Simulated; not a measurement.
Ca$_{2}$CdPd$_{2}$, in the lowest of the structures calculated here: Immm (No. 71), oI10; a = 4.4469 Å, b = 5.8093 Å, c = 8.5219 Å, α = 90.00°, β = 90.00°, γ = 90.00°; Ca 4j (0.000, 0.500, 0.201); Cd 2a (0.000, 0.000, 0.000); Pd 4h (0.000, 0.231, 0.500). Method: PBEsol (plane waves to 420 eV, PAW, scalar-relativistic). Element references, the lowest calculated here: Pd (Fm-3m), Ca (Fm-3m), Cd (P6₃/mmc).

Total energies (eV/atom, σ → 0; comparable only within this code, potentials and settings):

```json
[
 {"phase": "Ca2CdPd2 (Immm)", "E (eV/atom)": "-5117.606"},
 {"phase": "Pd (Fm-3m)", "E (eV/atom)": "-6906.648"},
 {"phase": "Ca (Fm-3m)", "E (eV/atom)": "-1793.732"},
 {"phase": "Cd (P6₃/mmc)", "E (eV/atom)": "-8184.063"}
]
```

**Question.** What is the formation energy of this Immm form of Ca2CdPd2 from the elements?

**Answer.** E_f = -5117.606 − [2 × (-1793.732) + 1 × (-8184.063) + 2 × (-6906.648)] / 5 = -0.64 eV/atom (-3.2 eV per formula unit).

Static energies, no anion corrections, no zero-point energy. Values are rounded to 0.01 eV/atom. The compounds carry no spin polarisation.
